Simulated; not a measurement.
An input:

Input:
```yaml
crystal:
  lattice:
    - [1.2530734157, -6.4824482458, 0.0]
    - [1.2530734157, 6.4824482458, 0.0]
    - [0.0, 0.0, 3.6481599953]
  atoms:
    - { symbol: C, position: [0.9431836614, 0.0568163386, 0.0] }
    - { symbol: C, position: [0.3872168086, 0.6127831914, 0.0] }
    - { symbol: C, position: [0.6127831914, 0.3872168086, 0.0] }
    - { symbol: C, position: [0.0568163386, 0.9431836614, 0.0] }
    - { symbol: C, position: [0.2771127863, 0.7228872137, 0.0] }
    - { symbol: C, position: [0.7228872137, 0.2771127863, 0.0] }
    - { symbol: Li, position: [0.5, 0.5, 0.5] }
kpoints:
  mp_grid: { grid: [16, 16, 11] }
  band_path:
    path:
      - [[0.0, 0.0, 0.0], [-0.5, 0.5, 0.0], [-0.2593414636, 0.7406585364, 0.0]]  # Γ-Y-C_0
      - [[0.2593414636, 0.2593414636, 0.0], [0.0, 0.0, 0.0], [0.0, 0.0, 0.5], [0.2593414636, 0.2593414636, 0.5]]  # Σ_0-Γ-Z-A_0
      - [[-0.2593414636, 0.7406585364, 0.5], [-0.5, 0.5, 0.5], [-0.5, 0.5, 0.0]]  # E_0-T-Y
      - [[0.0, 0.0, 0.0], [0.0, 0.5, 0.0], [0.0, 0.5, 0.5], [0.0, 0.0, 0.5], [-0.5, 0.5, 0.5]]  # Γ-S-R-Z-T
    npoints: 10
basis: { xc_grid: 2 }
hamiltonian:
  xc: pbe
  pseudopotentials: { kind: paw }
scf:
  n_extra_bands: 14
  convergence: { dr2_threshold: 0.0000000001 }
  occupations: { method: gaussian, width: 0.05 }
checkpoint: { write: metal.run }
output:
  forces: true
  stress: true
  eigenvalues: true
  cutoff_correction: 700 eV
  dos:
    e_range: [-15.0, 12.0]
    de: 0.05
    nscf_kmesh: { grid: [25, 25, 17] }
    projected: { site_lists: { cell: [C, Li] } }
```

**Question.** How many symmetry operations and irreducible k-points will the run report?

**Answer.** 8 operations, 438 of 2816 k-points.

**Question.** With a cutoff of 420 eV, how many plane waves at Γ?

**Answer.** 1161.

It took about 2.8 core-minutes (a rough figure) on shared server cores.

Space group Cmmm. The start of the workflow was typed in or built on a structure type; neither database checked (COD, Materials Project) lists it. Whether it is the stable phase at ambient conditions was not checked. The cell was relaxed with PBE under the symmetry of its start; whether a distortion lowers the energy is not shown.

Potentials: the later of the program's two PAW sets.

The program is a plane-wave DFT code.
